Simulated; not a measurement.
## PaGe3 (TiAl3-type structure)

Level of theory: DFT, PBEsol, scalar-relativistic, collinear spin; plane waves to 420 eV with PAW datasets, Γ-centred 10×10×10 mesh, 0.05 eV Gaussian smearing; PAW files: the program's generated set soft_2.

```
CELL_PARAMETERS angstrom
-2.03328 2.03328 4.64704
2.03328 -2.03328 4.64704
2.03328 2.03328 -4.64704
ATOMIC_POSITIONS crystal
Pa 0.00000 0.00000 0.00000
Ge 0.50000 0.50000 0.00000
Ge 0.75000 0.25000 0.50000
Ge 0.25000 0.75000 0.50000
```

The structure was built from a prototype; whether the compound forms in it isn't claimed.

Magnetic state: non-magnetic, site spin moments none.

The cell is relaxed to zero pressure at this level.

The cell has space group I4/mmm (read at 0.01 Å). In it the stress is -0.08, -0.08, 0.06, 0.00, 0.00, 0.00 GPa, so the shape isn't fully relaxed, and the largest force component 0.000 eV/Å. Each change below starts from this cell, without further relaxation. Stress is in GPa, positive in compression, in the order xx, yy, zz, yz, xz, xy; energies are counted from the cell above and are free energies with the smearing's entropy, which match forces and stress in a metal.

Question: What happens when atom 2 (Ge) is moved by 0.08 Å along y?

Answer: The energy changes by 29.2 meV per cell, and the force on it along the shift is -0.731 eV/Å (−F/u = 9.13 eV/Å²). Stress: 0.30, 0.04, 0.08, 0.00, 0.00, 0.00.
```
atom  Fx (eV/Å)      Fy      Fz
 Pa1      0.000   0.722   0.000
 Ge2      0.000  -0.731   0.000
 Ge3      0.000   0.004  -0.006
 Ge4      0.000   0.004   0.006
```
In a harmonic crystal the energy would rise by −½F·u = ½ × 9.13 × 0.08² eV = 29.2 meV, which matches.

Question: What stress follows from an engineering strain of 3 % in yz, atoms carried along?

Answer: -0.06, 0.14, 0.14, -0.92, 0.00, 0.00 GPa; the energy changes by 6.6 meV per cell.
| atom | Fx (eV/Å) | Fy | Fz |
| --- | --- | --- | --- |
| Pa1 | 0.000 | 0.000 | 0.000 |
| Ge2 | 0.000 | 0.000 | 0.000 |
| Ge3 | 0.000 | -0.077 | -0.008 |
| Ge4 | 0.000 | 0.077 | 0.008 |
The change of the stress over the strain gives a clamped-atom stiffness of about 31 GPa for this component.
In a harmonic crystal the energy would rise by V(½Cε² − σ₀ε), with σ₀ the stress of the unstrained cell, = 6.6 meV, which matches.

No spin–orbit coupling, a notable omission for heavy elements. The starting moments died out; a magnetic state reached from other starts isn't excluded.

Run times: 3 timed runs behind this (inputs of 4 atoms) took 13 to 63 s of wall time each, on 4 threads of Arm Neoverse N1 (where recorded). Launch command of the longest: `dft run input.yaml --threads 4 --pin off --max-ram 4096MiB --backend cpu --events-out ev --progress --plain --runs-dir out`. Some hosts were shared, so the times are rough. The program was a development build.
